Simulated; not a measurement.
Is this GaB5Sb6 stable against decomposition?

Computed with DFT PBE, scalar-relativistic, plane waves, PAW. All cells share a 420 eV cutoff and Γ-centred k meshes spaced at most about 0.3 Å⁻¹ (about 0.25 or finer for metals, 2π included). No spin polarisation.

The zero of energy is the elements' standard structures at the same level; no fitted shifts are applied.

Temperature and zero-point effects are left out. These runs have no spin–orbit coupling, which can matter for Sb.

The competitors are the elements and 3 reference phases of this chemical system (from databases or known types: Ga3Sb, GaSb, GaSb3), relaxed at the same level; other known phases may be missing.

The candidate was reached from: Ga and B ordered on wurtzite sites.

```cif
data_structure
_symmetry_space_group_name_H-M 'P31m'
_symmetry_Int_Tables_number 157
_cell_length_a 6.6153
_cell_length_b 6.6153
_cell_length_c 6.3001
_cell_angle_alpha 90.000
_cell_angle_beta 90.000
_cell_angle_gamma 120.000
_cell_volume 238.77
loop_
_atom_site_label
_atom_site_type_symbol
_atom_site_symmetry_multiplicity
_atom_site_Wyckoff_symbol
_atom_site_fract_x
_atom_site_fract_y
_atom_site_fract_z
_atom_site_occupancy
Ga1 Ga 1 a 0.00000 0.00000 0.50257 1
B1 B 2 b 0.33333 0.66667 0.49920 1
B2 B 3 c 0.00000 0.65672 0.00012 1
Sb1 Sb 2 b 0.33333 0.66667 0.86745 1
Sb2 Sb 1 a 0.00000 0.00000 0.91398 1
Sb3 Sb 3 c 0.00000 0.63149 0.36640 1
```

Problem. Where does it stand against these competitors?

Solution. Not stable. Its formation energy is 0.347 eV/atom. The lowest competing mixture at this composition is this:

| phase | space group | source | share of atoms | ΔE_f (eV/atom) |
| --- | --- | --- | --- | --- |
| B | - | element | 0.4167 | 0.000 |
| Sb | - | element | 0.4167 | -0.0015 |
| GaSb | F-43m (No. 216) | COD | 0.1667 | -0.166 |

The lowest database cell of Sb (-0.0015) lies slightly below the reference, hence the non-zero entry.

The mixture lies at -0.028 eV/atom, and the candidate lies 0.38 eV/atom above it. The candidate matches no cell in the subsets of the Crystallography Open Database and the Materials Project at hand. A phase this far over the hull is unlikely to be made.
